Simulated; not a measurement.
## TiPbO3 (cubic perovskite), map of one atom of the cell

Relaxed TiPbO3 (cubic perovskite):

```yaml
crystal:
  lattice:
    - [3.93551, 0.00000, 0.00000]
    - [0.00000, 3.93551, 0.00000]
    - [0.00000, 0.00000, 3.93551]
  atoms:
    - { symbol: Pb, position: [0.00000, 0.00000, 0.00000] }
    - { symbol: Ti, position: [0.50000, 0.50000, 0.50000] }
    - { symbol: O, position: [0.00000, 0.50000, 0.50000] }
    - { symbol: O, position: [0.50000, 0.50000, 0.00000] }
    - { symbol: O, position: [0.50000, 0.00000, 0.50000] }
```

Two-dimensional scan of atom 5 (O, nearest neighbour Ti at 1.968 Å; its periodic images, 3.9 Å or more away, move with it): u runs along (1.000, 0.000, 0.000), v along (0.000, 0.000, 1.000) (Cartesian). Cell and other atoms are fixed.

Calculation: r2SCAN (plane waves to 500 eV, PAW, scalar-relativistic). k mesh 7×7×7 (Γ-centred), Fermi-Dirac smearing 0.05 eV. E stands for the smeared free energy. Compression counts positive. Spin-orbit coupling is left out, though Pb is heavy. The PAW data are the program's earlier set. This is a high-temperature form of TiPbO3. TiPbO3 is run without spin polarisation. TiPbO3 was relaxed with its symmetry unable to fall. ΔE is measured from the undisplaced structure. Axes are in Å.

ΔE (eV/cell), with u across and v down:

```csv
v \ u,-0.300,-0.150,0.000,0.150,0.300
-0.300,0.363,0.216,0.171,0.216,0.363
-0.150,0.216,0.082,0.041,0.082,0.216
0.000,0.171,0.041,0.000,0.041,0.171
0.150,0.216,0.082,0.041,0.082,0.216
0.300,0.363,0.216,0.171,0.216,0.363
```

P (GPa), with u across and v down:

```
v \ u   -0.300  -0.150  0.000  0.150  0.300
------  ------  ------  -----  -----  -----
-0.300    0.52    0.16   0.07   0.16   0.52
-0.150    0.16    0.00  -0.01   0.00   0.16
0.000     0.07   -0.01   0.00  -0.01   0.07
0.150     0.16    0.00  -0.01   0.00   0.16
0.300     0.52    0.16   0.07   0.16   0.52
```

Derived quantities:

Principal force constants in the plane (five-point differences of the forces): 3.6 eV/Å², isotropic. Centre of the map: a minimum. Lowest place on the grid: u = 0.000 Å, v = 0.000 Å (0 meV/cell). Highest place on the grid, met at several equal points: u = -0.300 Å, v = -0.300 Å; u = 0.300 Å, v = -0.300 Å; u = -0.300 Å, v = 0.300 Å; u = 0.300 Å, v = 0.300 Å (363 meV/cell).

(For displaced atoms, the force is minus the slope of the energy, and its curvature is a force constant, which sets phonon frequencies.)
